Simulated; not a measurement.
Here is the system:

CuI:
```cif
data_Cu4I4
_chemical_formula_sum 'Cu4 I4'
_space_group_name_H-M_alt 'F-43m'
_space_group_IT_number 216
_space_group_name_Hall 'F -4 2 3'
_cell_length_a 6.07895
_cell_length_b 6.07895
_cell_length_c 6.07895
_cell_angle_alpha 90.000
_cell_angle_beta 90.000
_cell_angle_gamma 90.000
loop_
_atom_site_label
_atom_site_type_symbol
_atom_site_symmetry_multiplicity
_atom_site_Wyckoff_symbol
_atom_site_fract_x
_atom_site_fract_y
_atom_site_fract_z
_atom_site_occupancy
Cu1 Cu 4 c 0.25000 0.25000 0.25000 1
I1 I 4 a 0.00000 0.00000 0.00000 1
```
(The calculation used a cell of 2 atoms; values per cell refer to that cell.)

This is the PBE-relaxed structure.

### Question
All from PBE in a plane-wave PAW code, unless another level is named. Give the electronic dielectric constant ε∞ (DFPT).

### Answer
6.37.

### Question
Give the static dielectric constant ε0 (ions relaxed, cell fixed).

### Answer
8.08.

### Question
What about the Born charges (a third of the trace)?

### Answer
Cu +1.11, I -1.11 e.

### Question
Next, the Bader charges?

### Answer
Cu +0.31, I -0.31 e.

Symmetry was held in the PBE relaxation; phonons on a q-mesh show no instability. No spin polarisation was allowed. Scalar-relativistic: spin–orbit coupling is off unless named, which matters more the heavier the elements.

Potentials: the later of the program's two PAW sets.
